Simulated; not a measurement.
MoAs$_{4}$Ge$_{2}$:
```
CELL_PARAMETERS angstrom
      3.68825     0.00000     0.00000
     -1.84413     3.19412     0.00000
      0.00000     0.00000    47.00000
ATOMIC_POSITIONS crystal
  As 0.33333 0.66667 0.39172
  Ge 0.66667 0.33333 0.41677
  As 0.66667 0.33333 0.46881
  Mo 0.00000 0.00000 0.50000
  As 0.66667 0.33333 0.53119
  Ge 0.66667 0.33333 0.58323
  As 0.33333 0.66667 0.60828
```
Free-standing layer in the xy plane with vacuum along z and no interaction between images.

Relaxed with PBE. Special points in fractions of this cell's reciprocal vectors: Γ (0.000, 0.000, 0.000); M (0.500, 0.000, 0.000); K (0.333, 0.333, 0.000).

Q: List the band energies nearest the valence-band maximum at these points for plane-wave PAW PBE with spin–orbit coupling.

A: In eV from the valence-band maximum; about four levels below and three above (degenerate sets whole), none deeper than 8.9 eV; points with the same levels are listed once.

```
k                    below                above
-  -----------------------  -------------------
Γ  -0.16 -0.16 -0.01 -0.01  1.89 1.89 1.92 1.92
M  -0.81 -0.81 -0.72 -0.72  1.00 1.00 1.20 1.20
K  -1.63 -1.56 -0.20 -0.01       0.42 0.43 0.63
```

Space group P-6m2 (MA2Z4 (prismatic core, outer Z over the empty site)-type). The layer was typed in or built on a layer type; whether it exists free-standing was not checked. The PBE relaxation kept the symmetry of its start; its stability against distortions is not shown here. No spin polarisation was allowed.

Potentials: the later of the program's two PAW sets.
